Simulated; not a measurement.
In the unnamed program at the PBE level (PAW), GeMo3 in the A15 (Cr3Si type) structure (Pm-3n) relaxes to a = 4.959 Å. Its formation energy from the elements is -0.15 eV/atom, with no fitted shifts.

Electronic character: metallic (no gap).

The first step of the workflow began from a Materials Project structure, measured or hypothetical; the Crystallography Open Database copy checked does not list it. Whether it is the stable phase at ambient conditions was not checked. The PBE relaxation kept the symmetry of its start; whether a distortion lowers the energy is not shown. The run is not spin-polarised. The references are the lowest solids computed at this level, not always the standard phases. Spin–orbit coupling is left out wherever it is not named.

Potentials: the later of the program's two PAW sets.
